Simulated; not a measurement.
The relaxed structure here is a generated cell of As: the first start was made by placing the elements on the sites of a structure type, and the end was not matched to a known phase here, so it may be hypothetical. Known forms of As include space group No. 166.

A relaxed structure of As. All values below come from PBEsol (plane waves to 420 eV, PAW, scalar-relativistic).

```xyz
2
Lattice="-2.6356 2.6356 1.3949 2.6356 -2.6356 1.3949 2.6356 2.6356 -1.3949" Properties=species:S:1:pos:R:3 pbc="T T T"
As     0.0000     2.6356     0.6974
As     0.0000     0.0000     0.0000
```

Question: Determine the symmetry and give the standard cell with its independent sites.

Answer: Space group I4₁/amd, origin choice 1 (No. 141); a = b = 5.271 Å, c = 2.790 Å, α = β = γ = 90.00°

```tsv
atom	site	symmetry	x	y	z
As	4a	-4m2	0.0000	0.0000	0.0000
```

This is the AFLOW prototype A_tI4_141_a (A5, as in Sn).

Question: Give the shortest distances between elements (the closest pairs, up to four, under 3.6 Å).

Answer: As–As 2.73 Å.

```json
{
  "volume_per_atom": "19.38 Å³",
  "density": "6.42 g/cm³",
  "band_gap": "zero (metallic)",
  "Density of states at the Fermi level": "about 0.39 states/eV/atom (0.05 eV Fermi–Dirac broadening, 19×19×19 k-mesh)"
}
```

No spin polarisation in the result.

The run could not lose the symmetry of its start: the end is stationary, and may be a saddle point rather than a minimum.

All atoms sit on sites fixed by symmetry, so only the cell could relax.
